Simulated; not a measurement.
ZrCu (CsCl type), relaxed with PBEsol (plane waves, PAW): a = 3.2242 Å, b = 3.2242 Å, c = 3.2242 Å, α = 90.00°, β = 90.00°, γ = 90.00°.

```
Item                                  Result
------------------------------------  ------
ΔH_f (eV/atom)                         -0.11
B₀ by P(V) fit (GPa)                     131
K_Hill (GPa)                             131
G_Hill (GPa)                            28.8
highest Γ mode, no LO–TO term (cm⁻¹)     161
Θ_D (K)                                  255
```

### Question
The same phase is relaxed and computed with r²SCAN in the same code. What are the cell and these values now?

### Answer
a = b = c = 3.2536 Å, α = β = γ = 90.00°.

- ΔH_f (eV/atom): -0.10
- B₀ by P(V) fit (GPa): 125
- K_Hill (GPa): 126
- G_Hill (GPa): 27.4
- highest Γ mode, no LO–TO term (cm⁻¹): 157
- Θ_D (K): 250

Standing as an ambient phase not checked: ZrCu, CsCl type. All cells were relaxed under the symmetry of their starts (and spin orders); stability against distortions was not tested throughout. Rows with no word on spin ran without spin polarisation. Spin–orbit coupling is left out wherever it is not named.

Potentials: the later of the program's two PAW sets.

The program is a plane-wave DFT code.

Formation energies count from the lowest solids of the elements computed at the same level, not from gases.
